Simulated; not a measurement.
The cell whose phonons are given is a generated cell of Mo: the first start was made by placing the elements on the sites of a structure type, and the end was not matched to a known phase here, so it may be hypothetical. Known forms of Mo include space group No. 229.

Phonons of a relaxed structure of Mo by density-functional perturbation theory (low response-accuracy setting, no LO–TO term) at Γ and zone-boundary points with q components 0 or ½ of the primitive reciprocal vectors. All values below come from PBEsol (plane waves to 420 eV, PAW, scalar-relativistic). Γ-centred k-mesh 18×18×18, Fermi–Dirac smearing 0.05 eV. The values are rounded to 5 cm⁻¹; in metals and narrow-gap cells they move by 10 % and more with mesh and smearing.

```
Mo
1.0
    2.56931     0.00000     0.00000
    0.00000     2.56931     0.00000
    0.00000     0.00000     2.56931
Mo
1
Cartesian
  0.00000   0.00000   0.00000
```

Space group Pm-3m (No. 221), simple cubic type.

### Question
Is this structure dynamically stable at those wavevectors?

### Answer
It is dynamically unstable: imaginary modes at X (½, 0, 0) (120i cm⁻¹), M (½, ½, 0) (205i cm⁻¹).

### Question
Give the phonon wavenumbers.

### Answer
```csv
q,wavenumbers (cm⁻¹; i marks imaginary)
Γ,0 (×3)
"X (½, 0, 0)","120i (×2), 260"
"M (½, ½, 0)","205i, 180 (×2)"
"R (½, ½, ½)",185 (×3)
```

### Question
The atoms are displaced along the most unstable mode at M (½, ½, 0) (largest move 0.15 Å) and cell and atoms are relaxed. What results?

### Answer
The pattern moves Mo by 1.00 (largest amplitude of each element, relative to the largest of all) and lowers the symmetry to P4/nmm (No. 129) in a cell of 2 atoms. On relaxation it does not go back: it reaches Im-3m (No. 229), bcc (W type), 1.20 eV/atom below the parent; volume -9.6 %.

Space group Im-3m (No. 229); a = b = c = 3.1297 Å, α = β = γ = 90.00°

```tsv
atom	site	symmetry	x	y	z
Mo	2a	m-3m	0.0000	0.0000	0.0000
```
(The calculation used a cell of 1 atom; values per cell refer to that cell.)

### Question
The atoms are displaced along the most unstable mode at X (½, 0, 0) (one member of a degenerate set) (largest move 0.15 Å) and cell and atoms are relaxed. What results?

### Answer
The pattern moves Mo by 1.00 (largest amplitude of each element, relative to the largest of all) and lowers the symmetry to Pmma (No. 51) in a cell of 2 atoms. On relaxation it does not go back: it reaches Cmmm (No. 65), 0.31 eV/atom below the parent; volume -3.7 %.

Space group Cmmm (No. 65); a = 2.622 Å, b = 5.000 Å, c = 2.491 Å, α = 90.00°, β = 90.00°, γ = 90.00°

```json
[
 {"atom": "Mo", "site": "2a", "symmetry": "mmm", "x": "0.0000", "y": "0.0000", "z": "0.0000"}
]
```
(The calculation used a cell of 1 atom; values per cell refer to that cell.)

No spin polarisation in the result.
